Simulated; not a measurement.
The relaxed structure here is a generated cell of Ge2W: the first start was made by placing the elements on the sites of a structure type, and the end was not matched to a known phase here, so it may be hypothetical.

The end point of a relaxation of Ge2W. These are r2SCAN (plane waves to 500 eV, PAW, scalar-relativistic) values and carry that method's errors.

```xyz
6
Lattice="3.5059 0.0000 0.0000 0.0000 3.5059 0.0000 0.0000 0.0000 7.7344" Properties=species:S:1:pos:R:3 pbc="T T T"
Ge     0.0000     0.0000     0.0000
Ge     1.7529     1.7529     0.0000
Ge     1.7529     0.0000     3.0760
Ge     0.0000     1.7529     4.6584
W      1.7529     0.0000     5.7699
W      0.0000     1.7529     1.9645
```

Problem. Find the space group and the Wyckoff positions (tolerance 0.01 Å).

Solution. Space group P4/nmm, origin choice 1 (No. 129); a = 3.5059 Å, b = 3.5059 Å, c = 7.7344 Å, α = 90.00°, β = 90.00°, γ = 90.00°

```json
[
 {"atom": "Ge", "site": "2a", "symmetry": "-4m2", "x": "0.0000", "y": "0.0000", "z": "0.0000"},
 {"atom": "Ge", "site": "2c", "symmetry": "4mm", "x": "0.5000", "y": "0.0000", "z": "0.3977"},
 {"atom": "W", "site": "2c", "symmetry": "4mm", "x": "0.0000", "y": "0.5000", "z": "0.2540"}
]
```

Problem. Give the shortest distances between elements (the closest pairs, up to four, under 3.6 Å).

Solution. Ge–Ge 2.48 Å; Ge–W 2.63 Å; W–W 3.51 Å.

| Quantity | Result |
|---|---|
| Volume per atom | 15.84 Å³ |
| Density | 11.50 g/cm³ |
| Band gap | zero (metallic) |
| Density of states at the Fermi level | about 0.12 states/eV/atom (0.05 eV Fermi–Dirac broadening, 13×13×6 k-mesh) |

No spin polarisation in the result.

The run could not lose the symmetry of its start: the end is stationary, and may be a saddle point rather than a minimum.
